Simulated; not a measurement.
AgF2 in space group Pbca (No. 61; Ag on 4a, F on 8c) at seven volumes, the unnamed program at the r²SCAN+D4 level (PAW), shape and atoms relaxed at each. One row is withheld.

```csv
V (Å³/atom),P (GPa)
12.517,7.38
12.930,4.55
13.343,2.02
13.755,0.00
14.168,-1.55
14.581,-2.64
14.993,?
```

Problem. Fit the shown pressures and predict the withheld one.

Solution. P = (3/2)B₀(x^(7/2) − x^(5/2))[1 + (3/4)(B′ − 4)(x − 1)] with x = (V₀/V)^(2/3). Least squares on the six rows gives V₀ = 13.772 Å³/atom, B₀ = 57.2 GPa, B′ = 6.51. At V = 14.993, x = 0.9449 and P = -3.68 GPa. The run itself gave -3.39 GPa.

The first step of the workflow began from a Materials Project structure, measured or hypothetical; the Crystallography Open Database files this formula in space group No. 61, but the cells were not matched. Whether it is the stable phase at ambient conditions was not checked. Symmetry was held in the r²SCAN+D4 relaxation, as lowered by the spin order; whether a distortion lowers the energy is not shown. Magnetic state: antiferromagnetic, which a run set up as ferromagnetic also ended in; not a proven ground state. Other orbital occupations within this spin state were not tried. No Hubbard U is applied.

Potentials: the later of the program's two PAW sets.
